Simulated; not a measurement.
Given:

Ba (bcc, W type)

```xyz
1
Lattice="-2.5106 2.5106 2.5106 2.5106 -2.5106 2.5106 2.5106 2.5106 -2.5106" Properties=species:S:1:pos:R:3 pbc="T T T"
Ba     0.0000     0.0000     0.0000
```

E(V) scan at fixed shape, V₀ the volume above. Symmetry pins the atoms to their sites.

Method: PBE (plane waves to 420 eV, PAW, scalar-relativistic). k mesh 13×13×13 (Γ-centred), Fermi-Dirac smearing 0.05 eV. The energy includes the smearing's −TS. Stress and pressure are positive under compression. Ba was relaxed with its symmetry unable to fall. The relaxation of Ba began in Cmcm and ended in this group. ΔE is measured from the relaxed starting cell.

The scan covers V/V₀ from 0.900 to 1.100 in 9 points.

Problem. What bulk modulus B₀ follows from a third-order Birch-Murnaghan fit?

Solution. 8.8 GPa.

Problem. What is the fitted pressure derivative B₀′?

Solution. 2.9.

(A scan under strain: stresses follow from slopes of the energy per volume, elastic moduli from its curvatures.)
